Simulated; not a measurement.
W2CH2O2:
```
CELL_PARAMETERS angstrom
      2.87756     0.00000     0.00000
     -1.43878     2.49204     0.00000
      0.00000     0.00000    42.00000
ATOMIC_POSITIONS crystal
  H  0.33333 0.66667 0.40924
  O  0.33333 0.66667 0.43246
  W  0.66667 0.33333 0.46767
  C  0.00000 0.00000 0.50000
  W  0.33333 0.66667 0.53233
  O  0.66667 0.33333 0.56754
  H  0.66667 0.33333 0.59076
```
The layer is periodic in x and y and isolated along z.

Relaxed with r²SCAN+D4. Special points in fractions of this cell's reciprocal vectors: Γ (0.000, 0.000, 0.000); M (0.500, 0.000, 0.000); K (0.333, 0.333, 0.000).

### Question
List the band energies nearest the Fermi level at these points for plane-wave PAW r²SCAN+D4.

### Answer
In eV from the Fermi level; about four levels below and three above (degenerate sets whole), none deeper than 8.9 eV; … stands for higher levels left out; points with the same levels are listed once.

```json
[
 {"k": "Γ", "below": "-1.61 -1.61 -0.03 -0.03", "above": "0.34 0.36 0.36"},
 {"k": "M", "below": "-6.20 -5.33 -4.00 -1.58", "above": "1.97 2.21 …"},
 {"k": "K", "below": "-6.31 -1.19 -0.28 -0.28", "above": "0.15 1.37 1.37"}
]
```

Space group P-3m1 (M2XT2 MXene (fcc sites)-type). The layer was typed in or built on a layer type; whether it exists free-standing was not checked. The cell was relaxed with r²SCAN+D4 under the symmetry of its start; whether a distortion lowers the energy is not shown. The run is not spin-polarised. No Hubbard U is applied. Spin–orbit coupling is left out wherever it is not named.

Potentials: the later of the program's two PAW sets.
